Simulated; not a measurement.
# Straining HfPt

The calculation used an electronic-structure code, DFT PBE, scalar-relativistic, plane waves, PAW. (420 eV cutoff, 12×12×12 k-mesh, Gaussian smearing of 0.10 eV, no spin polarisation)

The relaxed crystal:

```
CELL_PARAMETERS angstrom
3.33465 0.00000 0.00000
0.00000 3.33465 0.00000
0.00000 0.00000 3.33465
ATOMIC_POSITIONS crystal
Hf 0.00000 0.00000 0.00000
Pt 0.50000 0.50000 0.50000
```

Deformation: shear that moves c along a by the strain times its height over the a-b plane, the cell held and the atoms relaxed, all within the symmetry that the strain leaves. Energies are extrapolated to zero smearing. Stress is positive in compression, on the Cartesian axes of the cell above.

Spin–orbit coupling is left out, which can shift energies with elements as heavy as these.

| strain (%) | ΔE (meV/atom) | a (Å) | b (Å) | c (Å) | σxx (GPa) | σyy (GPa) | σzz (GPa) | σyz (GPa) | σxz (GPa) | σxy (GPa) |
| --- | --- | --- | --- | --- | --- | --- | --- | --- | --- | --- |
| +0.0 | 0.0 | 3.335 | 3.335 | 3.335 | 0.00 | 0.00 | 0.00 | 0.00 | 0.00 | 0.00 |
| +1.5 | ? | 3.335 | 3.335 | 3.335 | ? | ? | ? | ? | ? | ? |
| +3.0 | ? | 3.335 | 3.335 | 3.336 | ? | ? | ? | ? | ? | ? |
| +4.5 | 5.6 | 3.335 | 3.335 | 3.338 | 0.11 | 0.27 | 0.24 | 0.00 | -2.08 | 0.00 |
| +6.0 | 9.8 | 3.335 | 3.335 | 3.341 | 0.19 | 0.48 | 0.43 | 0.00 | -2.77 | 0.00 |
| +9.0 | 21.9 | 3.335 | 3.335 | 3.348 | 0.45 | 1.02 | 1.04 | 0.00 | -4.24 | 0.00 |

**Question.** Fill in the row at +1.5 %.

**Answer.** ΔE 0.6 meV/atom; σxx 0.02 GPa; σyy 0.02 GPa; σzz 0.03 GPa; σyz 0.00 GPa; σxz -0.72 GPa; σxy 0.00 GPa.

**Question.** Fill in the row at +3.0 %.

**Answer.** ΔE 2.5 meV/atom; σxx 0.05 GPa; σyy 0.11 GPa; σzz 0.11 GPa; σyz 0.00 GPa; σxz -1.42 GPa; σxy 0.00 GPa.

Cost: 6 of the runs behind this (PBE single point; inputs of 2 atoms) took 5.6 to 29 s of wall time each (median 26 s), on one thread (processor not recorded). Launch command of the longest: `dft run input.yaml --threads 1 --pin off --max-ram 1331MiB --backend cpu --events-out ev --progress --plain --runs-dir out`. The program was a development build.
